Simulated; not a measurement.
## ScF3, vacancy hop by nudged elastic band

Input:

```yaml
crystal:
  lattice:
    - [3.94827258, 6.83860872, 0.0]
    - [-3.94827258, 6.83860872, 0.0]
    - [0.0, 0.0, 8.105286]
  atoms:
    - { symbol: F, position: [0.21617197, 0.21190646, -0.0013236] }
    - { symbol: F, position: [0.57628327, 0.21212296, 0.00194322] }
    - { symbol: F, position: [0.78965304, 0.7843904, 0.00138323] }
    - { symbol: F, position: [0.21446964, 0.57531125, 0.00283935] }
    - { symbol: F, position: [0.42133571, 0.79199914, -0.00542857] }
    - { symbol: F, position: [0.49732055, 0.50085997, 0.24910332] }
    - { symbol: F, position: [0.50078432, -0.00525023, 0.24999232] }
    - { symbol: F, position: [0.00039035, 0.49937673, 0.24966092] }
    - { symbol: Sc, position: [0.49859151, 0.4990478, 0.00256671] }
    - { symbol: Sc, position: [0.49663704, 0.00023203, 0.00716095] }
    - { symbol: Sc, position: [-0.00403995, 0.49999873, 0.00245144] }
    - { symbol: F, position: [0.21522304, 0.21029658, 0.49908423] }
    - { symbol: F, position: [0.78962221, 0.42378039, 0.49761574] }
    - { symbol: F, position: [0.57488084, 0.21321233, 0.50184091] }
    - { symbol: F, position: [0.79066186, 0.78619017, 0.50114198] }
    - { symbol: F, position: [0.2129924, 0.57841741, 0.50095899] }
    - { symbol: F, position: [0.42523583, 0.78594288, 0.50122611] }
    - { symbol: F, position: [0.50237262, 0.49888472, 0.75432039] }
    - { symbol: F, position: [0.50006254, -0.00325062, 0.75166511] }
    - { symbol: F, position: [-6.534e-05, 0.49837666, 0.7528242] }
    - { symbol: Sc, position: [0.49769874, 0.50177641, 0.50229396] }
    - { symbol: Sc, position: [0.49762752, -0.00180922, 0.5034517] }
    - { symbol: Sc, position: [0.00024819, 0.50683878, 0.4988919] }
kpoints:
  mp_grid: { grid: [2, 2, 2] }
magnetization:
  spin_polarized: false
scf:
  occupations: { method: gaussian, width: 0.1 }
hamiltonian:
  pseudopotentials: { kind: paw }
  xc: pbesol
basis:
  ecutwfc: 420
neb:
  images: 3
  relax_end_points: true
  climbing: true
  f_tol: 0.05
  max_iterations: 40
  order_check: false
  final_atoms:
    - { symbol: F, position: [-0.21243063, 0.42751966, 0.00236733] }
    - { symbol: F, position: [0.57628327, 0.21212296, 0.00194322] }
    - { symbol: F, position: [0.78965304, 0.7843904, 0.00138323] }
    - { symbol: F, position: [0.21446964, 0.57531125, 0.00283935] }
    - { symbol: F, position: [0.42133571, 0.79199914, -0.00542857] }
    - { symbol: F, position: [0.49732055, 0.50085997, 0.24910332] }
    - { symbol: F, position: [0.50078432, -0.00525023, 0.24999232] }
    - { symbol: F, position: [0.00039035, 0.49937673, 0.24966092] }
    - { symbol: Sc, position: [0.49859151, 0.4990478, 0.00256671] }
    - { symbol: Sc, position: [0.49663704, 0.00023203, 0.00716095] }
    - { symbol: Sc, position: [-0.00403995, 0.49999873, 0.00245144] }
    - { symbol: F, position: [0.21522304, 0.21029658, 0.49908423] }
    - { symbol: F, position: [0.78962221, 0.42378039, 0.49761574] }
    - { symbol: F, position: [0.57488084, 0.21321233, 0.50184091] }
    - { symbol: F, position: [0.79066186, 0.78619017, 0.50114198] }
    - { symbol: F, position: [0.2129924, 0.57841741, 0.50095899] }
    - { symbol: F, position: [0.42523583, 0.78594288, 0.50122611] }
    - { symbol: F, position: [0.50237262, 0.49888472, 0.75432039] }
    - { symbol: F, position: [0.50006254, -0.00325062, 0.75166511] }
    - { symbol: F, position: [-6.534e-05, 0.49837666, 0.7528242] }
    - { symbol: Sc, position: [0.49769874, 0.50177641, 0.50229396] }
    - { symbol: Sc, position: [0.49762752, -0.00180922, 0.5034517] }
    - { symbol: Sc, position: [0.00024819, 0.50683878, 0.4988919] }
```

Launch command:

```bash
dft run input.yaml --threads 4 --pin off --max-ram 8192MiB --backend cpu --events-out ev --progress --plain --runs-dir out
```

Origin of the cell: a database entry, scaled a little.

The cell is 1×1×2 cells of ScF3 with one F taken out; atom 1 (F) hops into the empty site, 2.93 Å away before the end points are relaxed. All atoms were shaken by about 0.02 Å first.

Output (shortened):

```
Warning: neb: disabling space-group detection — the band's intermediate images generally break the endpoint symmetry, so no spatial operation reduces the k-mesh or symmetrises the density, ex […]
Pseudopotentials: kind: paw
Pseudopotential: F, paw, valence charge 7, recommended cutoff 420 eV (normal), F.paw
Pseudopotential: Sc, paw, valence charge 11, recommended cutoff 420 eV (normal), Sc.paw
Functional definition: PBEsol
  exchange = pbesol_x
  correlation = pbesol_c
parallel-image band execution: 3 concurrent image workers
NEB image 0
Crystal: 23 atoms, lattice volume = 437.697 Å³
Basis set: ecut = 420 eV, 8589 PW (Γ), exchange–correlation on 108×108×120 points (8 copies of the dense FFT grid, shifted against one another)
Bands: 116, of which v1, the nominal top of the filled ones, is band 93 counted from 1 (92 counted from 0)
Symmetry: 1 space group operations
k-points: 8
[… 6 lines left out …]
Initial density: superposition of atomic densities (neutral atoms: chi_scale 0, normalization atom), corrected by the library's trained network
Functional: x = pbesol(κ = 0.804, μ = 0.123457), c = pbesol(β = 0.046)
SCF iter   1: F=—  HF=-26316.771541 eV  Δρ=1.55e-2  dr2=1.32e0
SCF iter   2: F=—  HF=-26316.448122 eV  Δρ=5.81e-3  dr2=2.33e-1  defer=123
SCF iter   3: F=—  HF=-26316.392413 eV  Δρ=2.48e-3  dr2=8.01e-2  defer=123
[… 4 lines left out …]
SCF iter   8: F=—  HF=-26316.368086 eV  Δρ=1.41e-5  dr2=7.97e-7  defer=113
SCF iter   9: F=—  HF=-26316.368087 eV  Δρ=6.98e-6  dr2=1.77e-7  defer=113
SCF iter  10: F=-26316.368087 eV  HF=-26316.368087 eV  Δρ=2.91e-6  dr2=2.78e-8
NEB iter   1: max|band force component| = 2.378e1 eV/Å  barrier→ = 5.4256 eV  barrier← = 5.4256 eV  Δτ_max = 0.1935 Å  (75 SCF iters)
NEB iter   2: max|band force component| = 7.921e0 eV/Å  barrier→ = 2.0964 eV  barrier← = 2.0964 eV  Δτ_max = 0.1212 Å  (40 SCF iters)
NEB iter   3: max|band force component| = 3.780e0 eV/Å  barrier→ = 1.4166 eV  barrier← = 1.4166 eV  Δτ_max = 0.1100 Å  (36 SCF iters)
NEB iter   4: max|band force component| = 1.307e0 eV/Å  barrier→ = 1.1390 eV  barrier← = 1.1390 eV  Δτ_max = 0.0440 Å  (34 SCF iters)
NEB iter   5: max|band force component| = 4.230e-1 eV/Å  barrier→ = 1.0839 eV  barrier← = 1.0839 eV  CI = image 2  Δτ_max = 0.0544 Å  (33 SCF iters)
NEB iter   6: max|band force component| = 1.995e-1 eV/Å  barrier→ = 1.0682 eV  barrier← = 1.0682 eV  CI = image 2  Δτ_max = 0.0690 Å  (35 SCF iters)
NEB iter   7: max|band force component| = 1.572e-1 eV/Å  barrier→ = 1.0601 eV  barrier← = 1.0601 eV  CI = image 2  Δτ_max = 0.0533 Å  (41 SCF iters)
NEB iter   8: max|band force component| = 1.043e-1 eV/Å  barrier→ = 1.0543 eV  barrier← = 1.0543 eV  CI = image 2  Δτ_max = 0.0383 Å  (37 SCF iters)
NEB iter   9: max|band force component| = 4.590e-2 eV/Å  barrier→ = 1.0509 eV  barrier← = 1.0510 eV  CI = image 2  Δτ_max = 0.0169 Å  (37 SCF iters)
NEB iter  10: max|band force component| = 5.733e-2 eV/Å  barrier→ = 1.0502 eV  barrier← = 1.0502 eV  CI = image 2  Δτ_max = 0.0204 Å  (12 SCF iters)
NEB iter  11: max|band force component| = 3.318e-2 eV/Å  barrier→ = 1.0501 eV  barrier← = 1.0501 eV  CI = image 2  Δτ_max = 0.0000 Å  (32 SCF iters)
--- NEB band (5 images, 11 band iterations, 412 SCF iterations, 57 more in tests of the images' electronic states and relaxations of end points) ---
  forward barrier  = 1.050074 eV
  backward barrier = 1.050080 eV
  lagrangian_above_aufbau_ev (what the smearing adds, to first order; not taken off the barriers): saddle image -0.024530 eV, end points -0.000336 and -0.000340 eV
  climbing image's point = of an order that was not read
  energies are F+E_penalty+E_count in eV, relative to image 0
  image     s (Å)  Δ vs image 0  max|band force component| (eV/Å)
      0    0.0000      0.000000                                 —
      1    0.9548      0.400488                          2.491e-2
  *   2    1.9095      1.050074                          1.605e-2
      3    2.8656      0.398645                          3.318e-2
      4    3.8220     -0.000006                                 —
```

The converged band:

```tsv
image	path over all atoms (Å)	ΔF (eV)	F x	y	z (Å)
0	0.00	0.000	-0.02	2.92	0.01
1	0.95	0.400	-0.40	2.52	0.01
2	1.91	1.050	-1.14	1.98	0.01
3	2.87	0.399	-1.98	1.60	0.01
4	3.82	0.000	-2.52	1.48	0.01
```

Highest image (2), forces in eV/Å:

```xyz
23
Lattice="3.948 6.839 0.000 -3.948 6.839 0.000 0.000 0.000 8.105" Properties=species:S:1:pos:R:3:forces:R:3 pbc="T T T" image=2
F    -1.143    1.980    0.010    0.009   -0.016    0.000
F     1.280    5.125    0.010    0.000    0.000    0.000
F    -0.105   10.776    0.010   -0.004    0.000    0.000
F    -1.383    5.479    0.010    0.002    0.003    0.000
F    -1.130    8.293    0.010    0.000    0.000    0.000
F     0.268    6.921    2.011    0.002    0.001   -0.002
F     1.769    3.229    2.011   -0.002   -0.001   -0.002
F    -2.093    3.625    2.034   -0.002    0.003    0.005
Sc    0.133    6.737    0.010    0.000   -0.002    0.000
Sc    1.995    3.253    0.010    0.002    0.000    0.000
Sc   -2.084    3.610    0.010   -0.006    0.010    0.000
F    -0.105    2.972    4.062   -0.002    0.000    0.000
F     1.427    8.415    4.062    0.001    0.002    0.000
F     1.411    5.311    4.062    0.000   -0.001    0.000
F    -0.105   10.734    4.062    0.002   -0.001    0.000
F    -1.347    5.457    4.062    0.000   -0.002    0.000
F    -1.357    8.272    4.062    0.001   -0.001    0.000
F     0.268    6.921    6.114    0.002    0.001    0.002
F     1.769    3.229    6.114   -0.002   -0.001    0.002
F    -2.093    3.626    6.091   -0.002    0.003   -0.005
Sc    0.120    6.873    4.062    0.001   -0.001    0.000
Sc    1.884    3.332    4.062    0.000    0.000    0.000
Sc   -2.048    3.547    4.062   -0.001    0.003    0.000
```

Barrier of this path: 1.05 eV forwards, 1.05 eV backwards, after 11 band iterations.

Caveats: no moments, though an odd count or open d shells may carry them; the k mesh is coarse if the cell is a metal; a small cell with a neutral vacancy and no spin, whose shape can make like sites unlike; the cell is held at a rescaled volume, and strain moves barriers; the hop was drawn among near neighbours and need not be the easiest path; few images and a loose tolerance, and neither the top nor the ends were tested for their order.

The run took 5.8 min on 4 threads of Arm Neoverse V2 (shared host), peak memory 2.2 GiB, from the program's own first density.
